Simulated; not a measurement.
SrTe:
```
CELL_PARAMETERS angstrom
      0.00000     3.26299     3.26299
      3.26299     0.00000     3.26299
      3.26299     3.26299     0.00000
ATOMIC_POSITIONS crystal
  Sr 0.00000 0.00000 0.00000
  Te 0.50000 0.50000 0.50000
```

Relaxed with LDA. Special points in fractions of this cell's reciprocal vectors: Γ (0.000, 0.000, 0.000); X (0.500, 0.000, 0.500); U (0.625, 0.250, 0.625); K (0.375, 0.375, 0.750); L (0.500, 0.500, 0.500); W (0.500, 0.250, 0.750).

**Question.** List the band energies nearest the valence-band maximum at these points for DFT-LDA with PAW potentials.

**Answer.** In eV from the valence-band maximum; about four levels below and three above (degenerate sets whole), none deeper than 8.9 eV; points with the same levels are listed once.

| k | below | above |
|---|---|---|
| Γ | 0.00 0.00 0.00 | 2.90 3.12 3.12 3.12 |
| X | -2.10 -0.78 -0.78 | 1.44 3.93 4.87 |
| U | -1.91 -1.91 -1.05 | 2.63 5.02 5.56 |
| L | -3.10 -1.25 -1.25 | 3.83 5.16 5.33 5.33 |
| W | -1.69 -1.69 -1.67 | 3.84 3.84 4.51 |

Space group Fm-3m (rock salt). The LDA relaxation kept the symmetry of its start. Scalar-relativistic: spin–orbit coupling is off unless named, which matters more the heavier the elements.

Potentials: the later of the program's two PAW sets.
